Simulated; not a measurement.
## Property card for MgO

MgO:
```
CELL_PARAMETERS angstrom
      2.63352     0.00000     0.00000
      0.00000     2.63352     0.00000
      0.00000     0.00000     2.63352
ATOMIC_POSITIONS crystal
  Mg 0.00000 0.00000 0.00000
  O  0.50000 0.50000 0.50000
```

Space group Pm-3m (No. 221), CsCl type; conventional cell a = b = c = 2.6335 Å, α = β = γ = 90.00°.

Method: DFT-PBEsol with PAW potentials. Geometry: relaxed at this level of theory. Other levels are named where they apply.

### Cell and energy

```
Property                                                      Result
-----------------------------------------------------  -------------
Volume per atom                                              9.13 Å³
Density                                                   3.66 g/cm³
Formation energy from the elements (no fitted shifts)  -2.00 eV/atom
```

### Electronic structure

```
Quantity                                                                                      Result
--------------------------------------------------------------  ------------------------------------
Band gap                                                                          2.47 eV (indirect)
Valence-band maximum                                                                            at M
Conduction-band minimum                                                                         at Γ
Smallest direct gap on the standard path                                                     3.49 eV
Electron effective mass                                                          0.27 mₑ (isotropic)
Weight of the conduction-edge state by species (Voronoi cells)                       Mg 58 %, O 42 %
Hole effective mass                                             0.48, 3.7, 3.7 mₑ (principal values)
Weight of the valence-edge state by species (Voronoi cells)                           O 97 %, Mg 3 %
HSE06 gap on the PBEsol cell                                                                 4.07 eV
```

### Mechanics

```
Item                                                                   Result
-------------------------------------  --------------------------------------
Bulk modulus (Birch–Murnaghan fit)                                    147 GPa
Pressure derivative B′                                                    4.1
Elastic constants (relaxed ions, GPa)     C11 = 580, C12 = -68.6, C44 = -55.3
Mechanical stability                   unstable (C has a negative eigenvalue)
```

### Dielectric response

```
Item                                                                    Value
--------------------------------------------------------  -------------------
Electronic dielectric constant ε∞ (DFPT)                                 3.78
Static dielectric constant ε0 (ions relaxed, cell fixed)                 82.0
Born charges (a third of the trace)                       Mg +2.14, O -2.14 e
```

### Phonons

```
Item                                                                      Value
--------------------------------------------------  ---------------------------
Highest zone-centre frequency (without LO–TO term)                     128 cm⁻¹
Zone-centre stability                                    no imaginary mode at Γ
Dynamical stability on the path                     unstable, down to 330i cm⁻¹
```

This is a known high-pressure phase of the composition, computed here at zero pressure and temperature. The PBEsol relaxation kept the symmetry of its start. The references are the lowest solids computed at this level, not always the standard phases (solids in place of the gases).

Potentials: the earlier of the program's two PAW sets. The files were generated under PBE; for other functionals the program regenerates the frozen cores, and for LDA and PBEsol the local potential too.
